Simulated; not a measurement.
Problem. BPO4 in space group I-4 (No. 82; B on 2d, P on 2a, O on 8g) is relaxed with DFT-PBE with PAW potentials. What lattice parameters of the conventional cell result?

Solution. a = 4.434 Å, c = 6.709 Å.

Problem. Give the free coordinates with the occupied sites.

Solution. In one choice of origin and axes:

| atom | site | symmetry | x | y | z |
|---|---|---|---|---|---|
| B | 2d | -4.. | 0.5000 | 0.0000 | 0.2500 |
| P | 2a | -4.. | 0.0000 | 0.0000 | 0.0000 |
| O | 8g | 1 | 0.2589 | 0.1326 | 0.1270 |

Problem. Is it a metal or does it have a gap at this level?

Solution. A gap of 7.25 eV, indirect.

The first step of the workflow began from a Materials Project structure, measured or hypothetical; the Crystallography Open Database files this formula in space group No. 82, but the cells were not matched. Whether it is the stable phase at ambient conditions was not checked. Symmetry was held in the PBE relaxation; its stability against distortions is not shown here.

Potentials: the earlier of the program's two PAW sets.
